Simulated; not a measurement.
YOF:
```
YOF
1.0
    3.81077     0.00000     0.00000
    0.00000     3.81077     0.00000
    0.00000     0.00000     5.42168
Y O F
2 2 2
Cartesian
  1.90538   0.00000   3.85668
  0.00000   1.90538   1.56500
  0.00000   0.00000   2.71084
  1.90538   1.90538   2.71084
  1.90538   1.90538   0.00000
  0.00000   0.00000   0.00000
```

Relaxed with PBEsol.

Q: Give charges and volumes of the independent atoms from Bader basins, with the unnamed program at the PBEsol level (PAW).

A: 

```tsv
atom	Bader charge (e)	Bader volume (Å³)
Y1	+2.20	12.3
O3	-1.37	13.5
F5	-0.84	13.5
```

Space group P4/nmm. The workflow started from a Materials Project entry (that database holds measured and hypothetical structures alike); the Crystallography Open Database copy checked does not list it. COD files the formula under space group No. 166, so this cell is another polymorph or a model. Its standing as an ambient phase is unchecked. The PBEsol relaxation kept the symmetry of its start; whether a distortion lowers the energy is not shown. The run is not spin-polarised.

Potentials: the later of the program's two PAW sets.
